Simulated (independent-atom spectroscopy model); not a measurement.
**X-ray reflectivity of Ti / GaAs**

Model calculation of the specular X-ray reflectivity by Parratt recursion with Névot-Croce roughness and Henke factors; no beam divergence or background; θ is the grazing angle of incidence, not 2θ. Photon energy 10000 eV; layers from the top.

```
layer  density (g/cm³)  thickness (nm)  roughness of its top (nm)
   Ti             3.96            6.33                       0.89
 GaAs             5.32       substrate                       0.62
```

(θ (°), log₁₀ R): (0.100, -0.02), (0.150, -0.04), (0.200, -0.07), (0.250, -0.59), (0.300, -1.65), (0.350, -2.12), (0.400, -2.34), (0.450, -2.48), (0.500, -2.63), (0.550, -2.80), (0.600, -3.02), (0.650, -3.27), (0.700, -3.56), (0.750, -3.90), (0.800, -4.25), (0.850, -4.54), (0.900, -4.68), (0.950, -4.71), (1.000, -4.73), (1.050, -4.81), (1.100, -4.93), (1.150, -5.12), (1.200, -5.36), (1.250, -5.68), (1.300, -6.11), (1.350, -6.69), (1.400, -7.35), (1.450, -7.18), (1.500, -6.91), (1.550, -6.82), (1.600, -6.84), (1.650, -6.95), (1.700, -7.13), (1.750, -7.38), (1.800, -7.71), (1.850, -8.12), (1.900, -8.61), (1.950, -8.95), (2.000, -8.90), (2.050, -8.79), (2.100, -8.77), (2.150, -8.83), (2.200, -8.95)

The reflectivity stays below one half from 0.25° on. Away from its ends the grid shows 2 minima deeper than 0.02 in log₁₀ R, and log₁₀ R is -9.0 at 2.2°.
